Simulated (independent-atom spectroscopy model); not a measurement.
Ga₅CuSe₈: calculated X-ray and electron spectroscopy data

Density 5.167 g/cm³ (from a DFT-relaxed cell); formula mass 1040 g/mol; mass fractions Ga 33.4 %, Cu 6.1 %, Se 60.5 %.

**Photoelectron survey.** Peak areas are calculated for a homogeneous solid (computed cross sections, dipole angular factors, TPP-2M paths, tabulated binding energies of the elements, no chemical shifts). The TPP-2M gap parameter is set to 0, which shortens the paths if the solid is an insulator. At this photon energy non-dipole terms are ignored and TPP-2M is extrapolated. Listed are full shells bound by more than 14 eV, with kinetic energy above 150 eV and area above 1 % of the strongest (a doublet is listed only if both partners pass the cuts on binding and kinetic energy, and then whole if its stronger partner passes 1 %); Auger lines and the 2s levels of N, O and F are left out, and shallow levels are bands in real solids.

Conditions: photon energy 5414.7 eV, 54.7° between source and analyser.

```tsv
binding energy (eV)	assignment	relative intensity
54.6	Se 3d5/2	1.9
55.5	Se 3d3/2	1.3
100.0	Ga 3p3/2	6.4
103.5	Ga 3p1/2	3.5
122.5	Cu 3s	1.3
159.5	Ga 3s	8.1
160.7	Se 3p3/2	16.3
166.5	Se 3p1/2	8.9
229.6	Se 3s	17.3
932.7	Cu 2p3/2	6.4
952.3	Cu 2p1/2	3.4
1096.7	Cu 2s	7.6
1116.4	Ga 2p3/2	43.0
1143.2	Ga 2p1/2	23.1
1299.0	Ga 2s	43.9
1433.9	Se 2p3/2	100.0
1474.3	Se 2p1/2	53.9
1652.0	Se 2s	82.9
```

**X-ray optical constants.** Computed refractive index n = 1 − δ + iβ (Henke tables, independent atoms, no near-edge structure). The attenuation length counts photoabsorption alone, and no critical angle is given where β exceeds 0.3 δ.

```csv
hν (eV),δ,β,attenuation length (μm),critical angle (°)
53,3.602e-02,2.609e-02,0.0713,–
183.3,8.952e-03,1.230e-02,0.0437,–
1253.6,3.976e-04,1.455e-04,0.541,–
1740,2.667e-04,1.198e-04,0.473,–
6403.8,2.245e-05,1.055e-06,14.6,0.384
8047.8,1.400e-05,4.464e-07,27.5,0.303
9680,9.488e-06,2.876e-07,35.4,0.250
12400,5.677e-06,2.850e-07,27.9,0.193
17479.3,3.074e-06,1.878e-07,30.1,0.142
25100,1.502e-06,4.816e-08,81.6,0.0993
```

The total electron density is 1.36 per Å³.
